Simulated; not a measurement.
W₂H₂NO₂:
```yaml
crystal:
  lattice:
    - [2.96348, 0.00000, 0.00000]
    - [-1.48174, 2.56645, 0.00000]
    - [0.00000, 0.00000, 41.00000]
  atoms:
    - { symbol: H, position: [0.00000, 0.00000, 0.41075] }
    - { symbol: O, position: [0.00000, 0.00000, 0.43458] }
    - { symbol: W, position: [0.66667, 0.33333, 0.47027] }
    - { symbol: N, position: [0.00000, 0.00000, 0.50000] }
    - { symbol: W, position: [0.33333, 0.66667, 0.52973] }
    - { symbol: O, position: [0.00000, 0.00000, 0.56542] }
    - { symbol: H, position: [0.00000, 0.00000, 0.58925] }
```
The layer is periodic in x and y and isolated along z.

Relaxed with r²SCAN+D4.

Question: All from r²SCAN+D4 (plane waves, PAW), unless another level is named. Give the electronic character.

Answer: metallic.

Question: Give the work function.

Answer: 2.39 eV.

Question: Give the gap with spin–orbit coupling.

Answer: none.

Space group P-3m1 (M2XT2 MXene (hcp sites)-type). The layer was typed in or built on a layer type; whether it exists free-standing was not checked. The r²SCAN+D4 relaxation kept the symmetry of its start; its stability against distortions is not shown here. The workflow began spin-polarised and lost its moments. No Hubbard U is applied. Scalar-relativistic: spin–orbit coupling is off unless named, which matters more the heavier the elements.

Potentials: the later of the program's two PAW sets.
